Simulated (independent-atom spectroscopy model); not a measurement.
Calculated by the mixture rule from the Elam, Ravel and Sieber tables (narrow beam). Densities come from database cells, mostly DFT-relaxed, and some compounds are hypothetical. Photon energy 15 keV.

Task: Order these materials by μ/ρ (cm²/g), smallest first.
A. KSrI₃ (3.796 g/cm³)
B. Ho₂Ni₁₂P₇ (8.162 g/cm³)
C. LiCoSbO₄ (5.038 g/cm³)
D. HfSn₂ (10.352 g/cm³)
E. K₂LiNdBr₆ (3.353 g/cm³)
F. Zr₃Cu₄Ge₂ (7.855 g/cm³)

Result: C (38.82), A (46.87), F (57.72), B (69.98), D (81.98), E (94.54).
